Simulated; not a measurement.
Interlayer sliding in a free bilayer taken from bulk WS$_{2}$ (2H-MoS2 type, space group P6_3/mmc): the upper half of the atoms below is shifted in the plane.

```
CELL_PARAMETERS angstrom
      3.15408     0.00000     0.00000
      1.57704     2.73152     0.00000
      0.00000     0.00000    24.21812
ATOMIC_POSITIONS crystal
  S  0.33333 0.33333 0.30923
  W  0.66667 0.66667 0.37436
  S  0.33333 0.33333 0.43942
  S  0.66667 0.66667 0.56058
  W  0.33333 0.33333 0.62564
  S  0.66667 0.66667 0.69077
```

In-plane vectors a = (3.154, 0.000) Å, b = (1.577, 2.732) Å, area 8.62 Å². The shift is x·a + y·b, and the map repeats with period 1 in x and y. Atoms relax along the normal only. γ = [E(shift) − E(0)] / area.

These are PBE-D3(BJ) (plane waves to 420 eV, PAW, scalar-relativistic) values and carry that method's errors. k mesh 12×12×1 (Γ-centred), Fermi-Dirac smearing 0.05 eV. Forces were relaxed to 0.02 eV/Å only, which leaves the soft interlayer gap uncertain by some hundredths of an Å. Spin-orbit coupling is left out, though W is heavy. WS2 is run without spin polarisation. WS2 was relaxed with its symmetry unable to fall.

Q: Predict the gap between the layers (Å) at all points of the grid x = 0.000, 0.167, 0.333, 0.500, 0.667, 0.833 by y = 0.000, 0.167, 0.333, 0.500, 0.667, 0.833.

A: gap between the layers (Å), with x across and y down:

```tsv
y \ x	0.000	0.167	0.333	0.500	0.667	0.833
0.000	2.93	3.00	3.25	3.29	3.25	3.00
0.167	3.00	3.06	3.09	3.09	3.06	3.00
0.333	3.25	3.09	2.99	3.09	3.25	3.24
0.500	3.29	3.09	3.09	3.29	3.42	3.42
0.667	3.25	3.06	3.25	3.42	3.51	3.42
0.833	3.00	3.00	3.24	3.42	3.42	3.24
```

(The slope of γ gives the shear force per area between the displaced halves; near zero shift its curvature is an elastic stiffness.)
